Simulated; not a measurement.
Here is the system:

Mg2Sn (antifluorite type, space group Fm-3m)

```
Mg2Sn
1.0
    0.00000     3.38086     3.38086
    3.38086     0.00000     3.38086
    3.38086     3.38086     0.00000
Sn Mg
1 2
Direct
  0.00000   0.00000   0.00000
  0.25000   0.25000   0.25000
  0.75000   0.75000   0.75000
```

Equation-of-state scan: isotropic scaling of the cell above, V₀ being its volume. Symmetry pins the atoms to their sites.

Method: r2SCAN (plane waves to 500 eV, PAW, scalar-relativistic). k mesh 12×12×12 (Γ-centred), Fermi-Dirac smearing 0.05 eV. E stands for the smeared free energy. Stress and pressure are positive under compression. Mg2Sn was relaxed with its symmetry unable to fall. The zero of ΔE is the relaxed starting cell.

The scan covers V/V₀ from 0.940 to 1.060 in 9 points.

Task: What is ΔE at V/V₀ = 1.060?

Result: 12.0 meV/atom.

Task: What is ΔE at V/V₀ = 0.940?

Result: 14.7 meV/atom.

Task: What pressure does the cell carry at V/V₀ = 0.940?

Result: 3.23 GPa.

(Under strain, the slope of the energy per volume gives the stress and its curvature an elastic modulus.)
